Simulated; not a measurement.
Hf2SiN:
```cif
data_Hf4N2Si2
_chemical_formula_sum 'Si2 Hf4 N2'
_space_group_name_H-M_alt 'P 1'
_space_group_IT_number 1
_cell_length_a 3.17580
_cell_length_b 3.17580
_cell_length_c 13.28079
_cell_angle_alpha 90.000
_cell_angle_beta 90.000
_cell_angle_gamma 120.000
loop_
_space_group_symop_operation_xyz
  'x, y, z'
loop_
_atom_site_label
_atom_site_type_symbol
_atom_site_fract_x
_atom_site_fract_y
_atom_site_fract_z
_atom_site_occupancy
Si1 Si 0.33333 0.66667 0.75000 1
Si2 Si 0.66667 0.33333 0.25000 1
Hf1 Hf 0.33333 0.66667 0.09575 1
Hf2 Hf 0.66667 0.33333 0.59575 1
Hf3 Hf 0.66667 0.33333 0.90425 1
Hf4 Hf 0.33333 0.66667 0.40425 1
N1 N 0.00000 0.00000 0.00000 1
N2 N 0.00000 0.00000 0.50000 1
```

Relaxed with PBEsol.

**Question.** Which orbitals make up the states near the Fermi level at the PBEsol level (PAW)?

**Answer.** Within 0.5 eV of the Fermi level: Hf 5d 69 %, Si 3p 18 %, N 2p 6 %. Projections are on Löwdin-orthogonalised atomic valence shells; empty p or d shells of many metals are not among them.

**Question.** Tabulate the density of states.

**Answer.** States/eV per cell of 8 atoms, in 0.25 eV bins, energy from the Fermi level.

```tsv
E (eV)	total	Hf 5d	N 2p	Si 3p
-7.85	1.60	0.45	0.25	0.16
-7.60	1.77	0.52	0.35	0.15
-7.35	1.83	0.56	0.42	0.12
-7.10	3.82	1.21	1.14	0.16
-6.85	5.56	1.66	2.26	0.23
-6.60	4.79	1.35	2.25	0.18
-6.35	2.03	0.50	0.99	0.10
-6.10	1.77	0.51	0.94	0.05
-5.85	5.82	1.56	3.40	0.11
-5.60	8.44	2.32	5.17	0.23
-5.35	7.52	1.95	4.77	0.24
-5.10	8.70	2.50	5.80	0.08
-4.85	0.17	0.04	0.02	0.10
-4.60	0.51	0.11	0.06	0.28
-4.35	1.08	0.24	0.12	0.61
-4.10	2.49	0.61	0.25	1.42
-3.85	2.23	0.63	0.18	1.17
-3.60	2.74	0.87	0.24	1.25
-3.35	3.43	1.17	0.33	1.48
-3.10	6.07	2.31	0.53	2.61
-2.85	7.53	3.41	0.38	3.15
-2.60	3.44	1.63	0.15	1.39
-2.35	3.87	2.40	0.11	1.12
-2.10	3.22	2.19	0.08	0.77
-1.85	2.41	1.72	0.06	0.49
-1.60	1.94	1.45	0.05	0.32
-1.35	2.40	1.84	0.07	0.31
-1.10	2.54	1.97	0.08	0.33
-0.85	2.30	1.71	0.08	0.37
-0.60	2.55	1.81	0.11	0.46
-0.35	2.58	1.82	0.13	0.47
-0.10	2.74	1.88	0.15	0.51
0.15	2.90	1.98	0.19	0.51
0.40	3.27	2.20	0.25	0.59
0.65	4.52	3.16	0.36	0.71
0.90	4.02	2.45	0.45	0.70
1.15	5.63	3.45	0.52	1.13
1.40	4.39	2.84	0.39	0.65
1.65	3.79	2.69	0.23	0.36
1.90	5.08	3.50	0.36	0.40
2.15	4.54	3.20	0.33	0.33
2.40	3.73	2.65	0.24	0.29
2.65	4.42	3.09	0.35	0.37
2.90	5.79	4.01	0.47	0.49
3.15	6.31	4.36	0.52	0.40
3.40	7.82	5.19	0.55	0.56
3.65	5.39	3.54	0.44	0.54
3.90	4.35	2.76	0.28	0.50
4.15	4.96	3.16	0.30	0.54
4.40	4.04	2.49	0.27	0.35
4.65	6.11	3.79	0.42	0.52
```

Space group P6_3/mmc. The start of the workflow was typed in or built on a structure type; neither database checked (COD, Materials Project) lists it. Its standing as an ambient phase is unchecked. Symmetry was held in the PBEsol relaxation; whether a distortion lowers the energy is not shown. The run is not spin-polarised. Scalar-relativistic: spin–orbit coupling is off unless named, which matters more the heavier the elements.

Potentials: the earlier of the program's two PAW sets. The files were generated under PBE; for other functionals the program regenerates the frozen cores, and for LDA and PBEsol the local potential too.
